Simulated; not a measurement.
With DFT-PBEsol with PAW potentials, KNbO₃ in the trigonal phase (R3m; K on 3a, Nb on 3a, O on 9b) relaxes to a = 5.658 Å, c = 6.949 Å. K has 12 nearest neighbours from 2.75 Å (cuboctahedral). Against the elements it lies at -2.56 eV/atom, with no fitted shifts.

The Kohn–Sham gap is 2.17 eV (indirect). The valence maximum lies at T and the conduction minimum at Γ. HSE06 on the same cell gives 3.53 eV. Gap from PBEsol with spin–orbit coupling: 2.15 eV.

An equation-of-state fit gives a bulk modulus of 132 GPa. The relaxed-ion elastic constants in GPa are C11 = 237, C12 = 95.3, C13 = 71.9, C14 = -31.3, C33 = 236, C44 = 34.3. The elastic constants imply a Debye temperature near 447 K. Perturbation theory gives ε∞ = 5.67 (xx = yy), 5.24 (zz). Letting the ions move raises it to ε0 = 51.4 (xx = yy), 30.2 (zz). Born charges are K +1.16, Nb +8.03, O -3.06 e. Without the LO–TO term the highest mode at Γ lies at 568 cm⁻¹.

This is a known low-temperature phase of the composition, computed here at zero pressure and temperature. The PBEsol relaxation kept the symmetry of its start; of distortions, only those at the zone centre were tested. No spin polarisation was allowed. The references are the lowest solids computed at this level, not always the standard phases (solids in place of the gases). Scalar-relativistic: spin–orbit coupling is off unless named, which matters more the heavier the elements.

Potentials: the later of the program's two PAW sets.
